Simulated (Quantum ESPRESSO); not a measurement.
Field gradients of SiO₂ from a PBE PAW density (pw.x of a modified build of Quantum ESPRESSO, JTH datasets) with the all-electron reconstruction of Petrilli and co-workers. The input of pw.x:

```
&CONTROL
  calculation = 'scf'
  prefix = 'x'
  pseudo_dir = './pseudo'
  outdir = './out'
  tprnfor = .true.
/
&SYSTEM
  ibrav = 0
  nat = 18
  ntyp = 2
  ecutwfc = 45
  ecutrho = 180
  occupations = 'fixed'
  nbnd = 52
/
&ELECTRONS
  conv_thr = 1e-11
/
ATOMIC_SPECIES
Si 28.085 Si.GGA_PBE-JTH.UPF
O 15.999 O.GGA_PBE-JTH.UPF
CELL_PARAMETERS angstrom
   -4.458490000000     4.458490000000     4.458490000000
    4.458490000000    -4.458490000000     4.458490000000
    4.458490000000     4.458490000000    -4.458490000000
ATOMIC_POSITIONS crystal
Si     0.500000000000     0.750000000000     0.250000000000
Si     0.250000000000     0.500000000000     0.750000000000
Si     0.500000000000     0.250000000000     0.750000000000
Si     0.750000000000     0.500000000000     0.250000000000
Si     0.750000000000     0.250000000000     0.500000000000
Si     0.250000000000     0.750000000000     0.500000000000
O      0.662640000000     0.368360000000    -0.000000000000
O      0.631640000000     0.631640000000     0.294280000000
O      0.368360000000     0.662640000000    -0.000000000000
O      0.337360000000     0.337360000000     0.705720000000
O      0.000000000000     0.662640000000     0.368360000000
O      0.294280000000     0.631640000000     0.631640000000
O     -0.000000000000     0.368360000000     0.662640000000
O      0.705720000000     0.337360000000     0.337360000000
O      0.368360000000    -0.000000000000     0.662640000000
O      0.631640000000     0.294280000000     0.631640000000
O      0.662640000000    -0.000000000000     0.368360000000
O      0.337360000000     0.705720000000     0.337360000000
K_POINTS automatic
4 4 4 0 0 0
```
The cell comes from the Materials Project (a computed structure). It is SiO2 in I-43m; whether this form has been observed was not checked. Stability against distortions was not tested.

Vzz is the sum of three terms, each taken along its main axis: the smooth valence density, the ions (nucleus and frozen core) with the augmentation charges of all other spheres, and the all-electron minus smooth density in the atom's own sphere. The split hangs on the datasets.  Cores are frozen. Against all-electron runs on small test molecules, this scheme's |Vzz| missed by −6 % on Si, −2 to +6 % on O.

```csv
site,smooth valence density,ions and other spheres,own sphere,Vzz (a.u.)
"Si (atoms 1, 2, 3, 4, 5, 6)",-0.113,0.102,?,?
"O (atoms 7, 8, 9, 10, 11, 12, …)",-0.546,0.806,?,?
```

**Question.** Some entries are withheld; supply them.

**Answer.** 
- Si (atoms 1, 2, 3, 4, 5, 6), own sphere: -0.070
- Si (atoms 1, 2, 3, 4, 5, 6), Vzz (a.u.): -0.081
- O (atoms 7, 8, 9, 10, 11, 12, …), own sphere: 0.722
- O (atoms 7, 8, 9, 10, 11, 12, …), Vzz (a.u.): 0.982
